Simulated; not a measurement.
K2O:
```
CELL_PARAMETERS angstrom
      0.00000     3.16772     3.16772
      3.16772     0.00000     3.16772
      3.16772     3.16772     0.00000
ATOMIC_POSITIONS crystal
  K  0.25000 0.25000 0.25000
  K  0.75000 0.75000 0.75000
  O  0.00000 0.00000 0.00000
```

Relaxed with PBEsol.

Question: Give the optical modes at the zone centre with their infrared activity from DFPT, plane-wave PAW PBEsol.

Answer: Transverse frequencies, without the LO–TO term; a row sums one degenerate level.

```tsv
ω (cm⁻¹)	degeneracy	IR ((D/Å)²/amu)	activity	symmetry
155	3	0.00	IR-inactive	T2g
205	3	20.86	IR	T1u
```

Question: How high does the top mode go among those that the LO–TO term moves?

Answer: 339 cm⁻¹ for q along x.

Space group Fm-3m (anti-fluorite). Symmetry was held in the PBEsol relaxation; of distortions, only those at the zone centre were tested.

Potentials: the later of the program's two PAW sets.
